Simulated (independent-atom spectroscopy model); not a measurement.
X-ray reflectivity of Ga₂O₃ / MgO

Calculated: specular X-ray reflectivity by Parratt recursion with Névot-Croce roughness and Henke factors; no beam divergence or background; θ is the grazing angle of incidence, not 2θ. Photon energy 6930.3 eV; layers from the top.

| layer | density (g/cm³) | thickness (nm) | roughness of its top (nm) |
| --- | --- | --- | --- |
| Ga₂O₃ | 5.63 | 4.89 | 0.67 |
| MgO | 3.58 | substrate | 0.7 |

(θ (°), log₁₀ R): (0.100, -0.01), (0.150, -0.01), (0.200, -0.02), (0.250, -0.02), (0.300, -0.04), (0.350, -0.51), (0.400, -0.82), (0.450, -1.05), (0.500, -1.26), (0.550, -1.45), (0.600, -1.64), (0.650, -1.82), (0.700, -2.01), (0.750, -2.21), (0.800, -2.41), (0.850, -2.62), (0.900, -2.84), (0.950, -3.06), (1.000, -3.27), (1.050, -3.47), (1.100, -3.63), (1.150, -3.74), (1.200, -3.80), (1.250, -3.83), (1.300, -3.85), (1.350, -3.88), (1.400, -3.92), (1.450, -3.97), (1.500, -4.03), (1.550, -4.11), (1.600, -4.20), (1.650, -4.30), (1.700, -4.42), (1.750, -4.55), (1.800, -4.70), (1.850, -4.85), (1.900, -5.02), (1.950, -5.20), (2.000, -5.37), (2.050, -5.54)

The reflectivity stays below one half from 0.35° on. Away from its ends the grid shows no minima deeper than 0.02 in log₁₀ R, and log₁₀ R is -5.5 at 2.05°.
